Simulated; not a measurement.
Task: Each is relaxed and computed with r²SCAN in a plane-wave PAW code. Which is the only one with a gap?
A) HfSi, CsCl type
B) Hf2C, P4/nmm (Hf on 2a, Hf on 2c, C on 2c)
C) HfC, P-6m2 (Hf on 1a, C on 1d)
D) HfO2, Pca2_1 (Hf on 4a, O on 4a, O on 4a)

Result: D, HfO2, Pca2_1 (Hf on 4a, O on 4a, O on 4a). HfO2: gap 4.94 eV (indirect); Hf2C: metal; HfC: metal; HfSi: metal. Constructed cells (a structure type filled with these elements, in neither database checked): Hf2C, P4/nmm (Hf on 2a, Hf on 2c, C on 2c); HfSi, CsCl type. Typed or built starts, not in the databases checked: HfC, P-6m2 (Hf on 1a, C on 1d). Not the usual ambient phase: HfO2, Pca2_1 (the ferroelectric phase; at ambient conditions HfO2 is monoclinic); HfC, P-6m2 (Hf on 1a, C on 1d). Unstable at this level: HfSi, CsCl type. All cells were relaxed under the symmetry of their starts (and spin orders); stability against distortions was not tested throughout. Rows with no word on spin ran without spin polarisation. Scalar-relativistic: spin–orbit coupling is off unless named, which matters more the heavier the elements.

Potentials: the earlier of the program's two PAW sets. The files were generated under PBE; for other functionals the program regenerates the frozen cores, and for LDA and PBEsol the local potential too.
